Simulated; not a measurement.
Input:

BeTe:
Space group F-43m (No. 216); a = b = c = 5.604 Å, α = β = γ = 90.00°

| atom | site | symmetry | x | y | z |
|---|---|---|---|---|---|
| Te | 4c | -43m | 0.2500 | 0.2500 | 0.2500 |
| Be | 4a | -43m | 0.0000 | 0.0000 | 0.0000 |
(The calculation used a cell of 2 atoms; values per cell refer to that cell.)

This is the PBEsol-relaxed structure.

Task: All from plane-wave PAW PBEsol, unless another level is named. Give the largest static χ(2) component.

Result: 12 pm/V.

Task: And the electronic dielectric constant ε∞ (DFPT)?

Result: 7.54.

Task: Give the Born charges (a third of the trace).

Result: Te -1.31, Be +1.31 e.

The PBEsol relaxation kept the symmetry of its start. Spin–orbit coupling is left out wherever it is not named.

Potentials: the later of the program's two PAW sets.
